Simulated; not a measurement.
Se2SO2: reading a single point

```yaml
crystal:
  lattice:
    - [1.96875, 3.40998, 0.00000]
    - [-1.96875, 3.40998, 0.00000]
    - [0.00000, 0.00000, 6.80716]
  atoms:
    - { symbol: Se, position: [0.33330, 0.33340, 0.29000] }
    - { symbol: Se, position: [0.66670, 0.66660, 0.71000] }
    - { symbol: S, position: [0.00000, 0.00000, 0.00000] }
    - { symbol: O, position: [0.33330, 0.33340, 0.64000] }
    - { symbol: O, position: [0.66670, 0.66660, 0.36000] }
```

Method: PBE, no spin polarisation; PAW, plane waves to 420 eV, 10×10×5 Γ-centred mesh, fermi-dirac occupations (width 0.1 eV), atoms fixed.

Question: What does the stress say?

Answer: The pressure is -12.5 GPa (compression positive), so with the atoms held at these fractions the cell would first shrink.

Question: Is there a gap?

Answer: It is a metal, with about 2.6 states/eV a cell as the mean within 0.25 eV of the Fermi level, mostly Se p (56 %), O p (25 %) and S p (14 %).

Question: Is it stable against the elements?

Answer: 0.50 eV an atom against the elements' usual phases (free molecules for gases, crystals otherwise, with no correction for O₂ or N₂), so at this geometry it isn't bound against them. Relaxing would lower it.

Question: Describe some of the short contacts.

Answer: Se–O at 2.32 Å: least valence density 0.41 e/Å³ and ELF 0.34 there. S–Se at 3.01 Å: least valence density 0.19 e/Å³ and ELF 0.33 there. S–O at 3.34 Å: least valence density 0.07 e/Å³ and ELF 0.04 there. Both are smooth PAW fields, read partly inside the augmentation spheres.

Question: How is the charge shared?

Answer: Bader charges in e: Se +0.88, S -0.34, O -0.71. In the mean Se gives up most and O takes most.

Question: Which atom feels the largest force, and which way?

Answer: The largest is on Se2 (and as large on other atoms): 0.64 eV/Å, components (0.00, 0.00, 0.64). It makes 102° with the line to a nearest neighbour, O4 at 2.32 Å.

Origin: a known structure type with other elements, at an estimated volume, so it need not be a known compound. Caveats: many states at the Fermi level without spin polarisation, so a magnetic state may lie lower.

Time and hardware: the run behind this (5 atoms in its input) took 34 s on one thread (processor not recorded). The program was a development build.
